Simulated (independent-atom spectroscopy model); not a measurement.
## Angle-resolved photoemission from 3.3 nm Nb₂O₅ on Si

Calculated: angle-resolved photoelectron peak ratio of a uniform film on a substrate, with effective attenuation lengths from TPP-2M inelastic mean free paths (nominal band gaps) corrected for elastic scattering by the single-scattering albedo, Dirac-Hartree-Slater cross sections, magic-angle geometry in the dipole approximation. Angles are from the surface normal. Film Nb₂O₅ (4.28 g/cm³) on Si (2.33 g/cm³), photon energy 1486.7 eV, peaks O 1s (film) and Si 2s (substrate).

Attenuation lengths: 1.71 nm for the film peak in the film, 2.26 nm for the substrate peak in the film and 2.75 nm in the substrate.

The ratio is R = R∞·[1 − exp(−d/(L_f cos θ))]/exp(−d/(L_s cos θ)), with L_f and L_s the first two lengths and R∞ = 1.836 the ratio of the bulk signals, which holds the third.

| emission angle (°) | film/substrate ratio |
| --- | --- |
| 0 | 6.74 |
| 10 | 6.93 |
| 20 | 7.55 |
| 30 | 8.81 |
| 40 | 11.3 |
| 45 | 13.5 |
| 50 | 16.8 |
| 55 | 22.5 |
